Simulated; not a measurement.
**RaSi₃ (AuCu3-type structure)**

Computed with an electronic-structure code (plane waves, PAW, 600 eV cutoff): PBE, scalar-relativistic, no spin polarisation, 6×6×3 k-mesh, Gaussian smearing of 0.05 eV. The datasets are the program's generated set soft_2.

```cif
data_structure
_symmetry_space_group_name_H-M 'P 1'
_symmetry_Int_Tables_number 1
_cell_length_a 4.6218
_cell_length_b 4.6218
_cell_length_c 9.2436
_cell_angle_alpha 90.000
_cell_angle_beta 90.000
_cell_angle_gamma 90.000
_cell_volume 197.46
loop_
_atom_site_label
_atom_site_type_symbol
_atom_site_fract_x
_atom_site_fract_y
_atom_site_fract_z
_atom_site_occupancy
Ra1 Ra 0.00000 0.00000 0.00000 1
Si1 Si 0.00000 0.50000 0.25000 1
Si2 Si 0.50000 0.50000 0.00000 1
Si3 Si 0.50000 0.00000 0.25000 1
Ra2 Ra 0.00000 0.00000 0.50000 1
Si4 Si 0.00000 0.50000 0.75000 1
Si5 Si 0.50000 0.50000 0.50000 1
Si6 Si 0.50000 0.00000 0.75000 1
```

The start was a prototype's sites filled with these elements, not a measured cell.

The cell above (space group Pm-3m at a tolerance of 0.05 Å) comes from a relaxation within its symmetry on a finer mesh. All atoms were then moved at random (spread 0.05 Å) and the cell was relaxed without symmetry at fixed volume.

Q: Is the structure a local minimum under this test?

A: It doesn't stay. The energy falls by 637.6 meV/atom and the symmetry goes from Pm-3m to Pm (No. 6, tolerance 0.05 Å). It stays metallic. At this fixed volume the new structure stands at 1.5 GPa, so it isn't at equilibrium, and relaxing the volume would lower it further.

The relaxed cell:

```
CELL_PARAMETERS angstrom
4.12416 0.00003 -0.14529
0.00003 3.90772 -0.00012
-0.29058 -0.00024 12.26232
ATOMIC_POSITIONS crystal
Ra 0.99922 0.00358 0.04918
Si 0.96373 0.50413 0.28561
Si 0.46833 0.50362 0.90069
Si 0.56443 0.00296 0.27718
Ra 0.99930 0.00213 0.54915
Si 0.96375 0.50179 0.78562
Si 0.46838 0.50188 0.40069
Si 0.56462 0.00256 0.77719
```

Conventional cell at that tolerance: a = 4.13 Å, b = 3.91 Å, c = 6.13 Å, α = 90.00°, β = 93.38°, γ = 90.00°.

Spin–orbit coupling, which matters for such heavy elements, is left out. The k-mesh is coarse, so small energy differences aren't converged.

Wall-clock times with 8 atoms in the input, where recorded: PBE single point, 8.3 s; PBE fixed-volume relaxation, 11 min. They ran on 2 threads (processor not recorded). The times give a sense of scale, and aren't a controlled comparison. The program was a development build.
